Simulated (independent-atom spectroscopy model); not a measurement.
# X-ray reflectivity of Ru / Si

Simulated: specular X-ray reflectivity by Parratt recursion with Névot-Croce roughness and Henke factors; no beam divergence or background; θ is the grazing angle of incidence, not 2θ. Photon energy 8047.8 eV; layers from the top.

| layer | density (g/cm³) | thickness (nm) | roughness of its top (nm) |
| --- | --- | --- | --- |
| Ru | 11.95 | 1.74 | 0.58 |
| Si | 2.33 | substrate | 0.58 |

| θ (°) | log₁₀ R |
| --- | --- |
| 0.1 | -0.02 |
| 0.15 | -0.03 |
| 0.2 | -0.06 |
| 0.25 | -0.43 |
| 0.3 | -0.69 |
| 0.35 | -0.87 |
| 0.4 | -1.02 |
| 0.45 | -1.15 |
| 0.5 | -1.27 |
| 0.55 | -1.39 |
| 0.6 | -1.49 |
| 0.65 | -1.60 |
| 0.7 | -1.70 |
| 0.75 | -1.80 |
| 0.8 | -1.89 |
| 0.85 | -1.99 |
| 0.9 | -2.09 |
| 0.95 | -2.18 |
| 1 | -2.28 |
| 1.05 | -2.38 |
| 1.1 | -2.48 |
| 1.15 | -2.58 |
| 1.2 | -2.68 |
| 1.25 | -2.78 |
| 1.3 | -2.88 |
| 1.35 | -2.99 |
| 1.4 | -3.10 |
| 1.45 | -3.21 |
| 1.5 | -3.33 |
| 1.55 | -3.45 |
| 1.6 | -3.57 |
| 1.65 | -3.69 |
| 1.7 | -3.82 |
| 1.75 | -3.95 |
| 1.8 | -4.09 |
| 1.85 | -4.23 |
| 1.9 | -4.37 |
| 1.95 | -4.52 |
| 2 | -4.68 |
| 2.05 | -4.85 |
| 2.1 | -5.02 |
| 2.15 | -5.21 |
| 2.2 | -5.40 |
| 2.25 | -5.61 |
| 2.3 | -5.84 |
| 2.35 | -6.09 |
| 2.4 | -6.36 |
| 2.45 | -6.66 |
| 2.5 | -6.98 |
| 2.55 | -7.27 |
| 2.6 | -7.43 |
| 2.65 | -7.40 |
| 2.7 | -7.30 |
| 2.75 | -7.21 |
| 2.8 | -7.15 |
| 2.85 | -7.12 |
| 2.9 | -7.11 |
| 2.95 | -7.11 |
| 3 | -7.14 |
| 3.05 | -7.17 |

The reflectivity stays below one half from 0.25° on. Away from its ends the grid shows 1 minimum deeper than 0.02 in log₁₀ R, and log₁₀ R is -7.2 at 3.05°.
